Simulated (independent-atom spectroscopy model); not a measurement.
**Y₃RuI₃: electron backscattering and penetration**

Material: Y₃RuI₃, density 5.44 g/cm³ (from a DFT-relaxed cell). Monte Carlo simulation with 6000 electron tracks, free-atom Dirac elastic cross sections and the Joy-Luo stopping power; no straggling, secondaries or channelling.

Beam tilt 70° from the normal.

```
beam (keV)  backscatter coefficient  mean exit energy / beam energy  depth holding 99 % of tracks (nm)  median deposition depth (nm)  radius holding 90 % of exits (nm)
         5                     0.63                            0.80                                170                            39                                100
        15                     0.65                            0.84                                940                           240                                540
        25                     0.65                            0.85                               2200                           560                               1200
```

Run: 1.1 s of CPU time on 1 thread of Intel(R) Xeon(R) Processor @ 2.60GHz (shared host), peak memory 0.87 GiB.
